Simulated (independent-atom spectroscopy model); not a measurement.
**X-ray reflectivity of NiO / Au / Si**

Calculated: specular X-ray reflectivity by Parratt recursion with Névot-Croce roughness and Henke factors; no beam divergence or background; θ is the grazing angle of incidence, not 2θ. Photon energy 8047.8 eV; layers from the top.

```
layer  density (g/cm³)  thickness (nm)  roughness of its top (nm)
  NiO             6.09            24.9                       0.52
   Au            18.23            4.32                       0.75
   Si             2.33       substrate                       0.79
```

```tsv
θ (°)	log₁₀ R
0.08	0.00
0.11	-0.01
0.14	-0.01
0.17	-0.01
0.2	-0.01
0.23	-0.01
0.26	-0.02
0.29	-0.03
0.32	-0.04
0.35	-0.15
0.38	-0.48
0.41	-0.22
0.44	-0.47
0.47	-0.67
0.5	-0.46
0.53	-0.52
0.56	-0.82
0.59	-0.98
0.62	-0.84
0.65	-0.87
0.68	-1.12
0.71	-1.47
0.74	-1.43
0.77	-1.33
0.8	-1.46
0.83	-1.85
0.86	-2.27
0.89	-2.10
0.92	-2.01
0.95	-2.21
0.98	-2.80
1.01	-3.83
1.04	-3.05
1.07	-2.92
1.1	-3.21
1.13	-3.72
1.16	-3.54
1.19	-3.46
1.22	-3.92
1.25	-4.79
```

The reflectivity stays below one half from 0.44° on. Away from its ends the grid shows 7 minima deeper than 0.02 in log₁₀ R, and log₁₀ R is -4.8 at 1.25°.
